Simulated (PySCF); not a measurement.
**Data sheet of C2H4Cl2InN (SMILES CC#N.[Cl][InH][Cl])**

**Molecular properties.** Dipole moment: 8.44 D (M06-2X/def2-TZVP, PySCF) [1]. Dipole moment: 8.17 D (PBE/def2-TZVP, PySCF) [1]. Highest occupied level: -9.24 eV (M06-2X/def2-TZVP, PySCF) [1]. Highest occupied level: -6.61 eV (PBE/def2-TZVP, PySCF) [1]. Mean static polarisability: 86.5 bohr³ (M06-2X/def2-TZVP, PySCF) [1]. Mean static polarisability: 92.7 bohr³ (PBE/def2-TZVP, PySCF) [1]. Orbital gap: 9.16 eV (M06-2X/def2-TZVP, PySCF) [1]. Orbital gap: 4.56 eV (PBE/def2-TZVP, PySCF) [1].

[1] gas phase, geometry PBE0-D3(BJ)/def2-SVP.

Read each number with its level of theory.
